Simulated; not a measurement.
**CmGe in the CrB-type structure**

Computed with an electronic-structure code (plane waves, PAW, 420 eV cutoff): PBE+U (U_eff = 4 eV on Cm 5f), scalar-relativistic, collinear spin, Γ-centred 4×4×4 mesh, 0.05 eV Gaussian smearing. The datasets are the program's generated set soft_2.

```xyz
4
Lattice="2.1748 -5.5231 0.0000 2.1748 5.5231 0.0000 0.0000 0.0000 4.0705" Properties=species:S:1:pos:R:3 pbc="T T T"
Cm    2.1748   -3.9623    1.0176
Cm    2.1748    3.9623    3.0529
Ge    2.1748   -0.8880    1.0176
Ge    2.1748    0.8880    3.0529
```

This is a trial structure made by placing the elements on a prototype's sites, so it needn't be the stable form.

Starting moments: Cm 7.7 μB on each such atom, all parallel.

The open shells were started in several ways at this geometry:
- carried from the relaxation
- from atoms, symmetry kept, no search for lower states
- from atoms, default search
- typed occupation matrices (real harmonics drawn at random), symmetry off
- typed occupation matrices (random orbitals), symmetry off
- from atoms, wider search

(1) Do they end in different states?

Answer:

(1) No. All 6 end within 0.5 meV/atom, with a gap of zero (metallic), spin moments Cm 7.02 μB and occupations Cm1 up: 1.00 1.00 1.00 1.00 1.00 1.00 1.00; Cm1 down: 0.00 0.00 0.01 0.01 0.01 0.01 0.02; Cm2 up: 1.00 1.00 1.00 1.00 1.00 1.00 1.00; Cm2 down: 0.00 0.00 0.01 0.01 0.01 0.01 0.02.

Spin–orbit coupling, which matters for such heavy elements, is left out. Site moments are of spin, integrated over atomic spheres. The k-mesh is coarse, so small energy differences aren't converged.

Run times: 7 of the runs behind this (inputs of 4 atoms) took 4 to 52 s of wall time each (median 5.5 s), on 2 threads (processor not recorded). The program was a development build.
